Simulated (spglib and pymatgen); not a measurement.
Consider the following.

```
ReSe2
1.0
    6.64418     0.00000     0.00000
   -3.26857     5.92411     0.00000
   -1.75558    -1.23030     6.73390
Re Se
4 8
Cartesian
 -1.46563   1.26379   3.31025
  3.08566   3.43002   3.42365
  1.41202   1.11398   3.34816
  0.20801   3.57983   3.38574
  0.03538   2.00309   1.48880
  1.58465   2.69072   5.24510
  3.25660   1.71833   1.70563
 -1.63657   2.97548   5.02827
 -0.12221  -0.23085   4.79494
  1.74224   4.92466   1.93896
  3.35132  -0.04523   4.61487
 -1.73129   4.73904   2.11902
```

**Question.** What is the symmetry of this crystal? Give space group, standard cell and sites.

**Answer.** Triclinic, point group -1, Pearson symbol aP12; the primitive cell holds 12 atoms. Sites, in one of the equivalent choices of origin:

Space group P-1 (No. 2); a = 6.6442 Å, b = 6.7660 Å, c = 7.0669 Å, α = 91.86°, β = 104.38°, γ = 118.89°

```json
[
 {"atom": "Re", "site": "2i", "symmetry": "1", "x": "0.0645", "y": "0.3154", "z": "0.4916"},
 {"atom": "Re", "site": "2i", "symmetry": "1", "x": "0.4872", "y": "0.2913", "z": "0.4972"},
 {"atom": "Se", "site": "2i", "symmetry": "1", "x": "0.2527", "y": "0.3840", "z": "0.2211"},
 {"atom": "Se", "site": "2i", "symmetry": "1", "x": "0.7256", "y": "0.3427", "z": "0.2533"},
 {"atom": "Se", "site": "2i", "symmetry": "1", "x": "0.2233", "y": "0.1089", "z": "0.7121"},
 {"atom": "Se", "site": "2i", "symmetry": "1", "x": "0.2483", "y": "0.8653", "z": "0.3147"}
]
```

The structure is the DFT-relaxed one (GGA, GGA+U or r2SCAN) of Materials Project entry mp-541582. Analysis: spglib and pymatgen, 0.01 Å.
